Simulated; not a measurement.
hypothetical BAs (rock salt)

```yaml
crystal:
  lattice:
    - [0.00000, 2.30682, 2.30682]
    - [2.30682, 0.00000, 2.30682]
    - [2.30682, 2.30682, 0.00000]
  atoms:
    - { symbol: As, position: [0.00000, 0.00000, 0.00000] }
    - { symbol: B, position: [0.50000, 0.50000, 0.50000] }
```

The volume is varied about the relaxed value V₀ at fixed cell shape. Symmetry pins the atoms to their sites.

The numbers are results of PBE (plane waves to 420 eV, PAW, scalar-relativistic), not measurements. k mesh 17×17×17 (Γ-centred), Fermi-Dirac smearing 0.05 eV. The energy includes the smearing's −TS. Compression counts positive. BAs was placed on the rocksalt prototype; in this space group it isn't among the measured cells at hand, so it is a hypothetical phase, unless it forms under other conditions; the measured ambient cells at hand have space group No. 216. BAs was relaxed with its symmetry unable to fall. ΔE is measured from the relaxed starting cell. The last digit holds for this mesh only.

| V (Å³/atom) | ΔE (meV/atom) |
|---|---|
| 11.539 | 19.9 |
| 11.662 | 13.6 |
| 11.785 | 8.5 |
| 11.907 | 4.7 |
| 12.030 | 2.1 |
| 12.153 | 0.5 |
| 12.276 | 0.0 |
| 12.398 | 0.5 |
| 12.521 | 1.9 |
| 12.644 | 4.2 |
| 12.767 | withheld |
| 12.889 | 11.4 |
| 13.012 | 16.1 |

Q: Fit a third-order Birch-Murnaghan form (E₀, V₀, B₀, B₀′ free) to the given rows and predict ΔE at V = 12.767.

A: Least squares on the 12 given rows: ΔE = E₀ + (9V₀B₀/16)·y²·[2 + (B₀′ − 4)y], y = (V₀/V)^(2/3) − 1, with V₀ = 12.276 Å³/atom, B₀ = 129.5 GPa (160.2 GPa = 1 eV/Å³; the term in eV is multiplied by 1000), B₀′ = 4.19, E₀ = 0.00 meV/atom; root-mean-square residual 0.02 meV/atom. At 12.767 the fit gives 7.4 meV/atom; the calculation gives 7.4 meV/atom, the same to the digits shown. For the pressure the fit gives -4.7 GPa against the computed -4.7 GPa.

(A scan under strain: stresses follow from slopes of the energy per volume, elastic moduli from its curvatures.)
